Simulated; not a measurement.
# From formation energies to a reaction energy: Si2WC3

Theory: DFT PBE, scalar-relativistic, plane waves, PAW. All cells share a 420 eV cutoff and Γ-centred k meshes spaced about 0.3 Å⁻¹ or finer (0.25 for metals, 2π included). No spin polarisation.

Formation energies are uncorrected and refer to the elements' standard structures at the same level.

Temperature and zero-point effects are left out. These runs have no spin–orbit coupling, which can matter for W. The reference form of C is held partly by dispersion forces, which this level lacks.

A trial structure of Si2WC3 (reached from: a cell proposed by chemical analogy; relaxed: space group P3m1 (No. 156), a = 3.014 Å, c = 8.089 Å) has a formation energy of 0.138 eV/atom. At its composition the lowest mixture among the elements and 7 reference phases computed alike (others may be missing) consists of these:

```csv
phase,source,ΔE_f (eV/atom)
SiC (P6_3mc),Materials Project,-0.204
WC (P-6m2),Materials Project,-0.145
```

Question: Write the balanced decomposition and find its energy per atom, per formula unit and per mole of formula units.

Answer: Balancing Si, W and C gives Si2WC3 → 2 SiC + WC. The left side holds 6 atoms, and the products take 4/6 (SiC) and 2/6 (WC) of them. The mixture therefore lies at 4/6 × (-0.204) + 2/6 × (-0.145) = -0.184 eV/atom. The reaction energy is -0.184 − (0.138) = -0.322 eV/atom. Times 6 atoms that is -1.932 eV per Si2WC3, and times 96.485 it is -186 kJ per mole of Si2WC3. Decomposition is downhill, so the trial structure is unstable against this mixture.
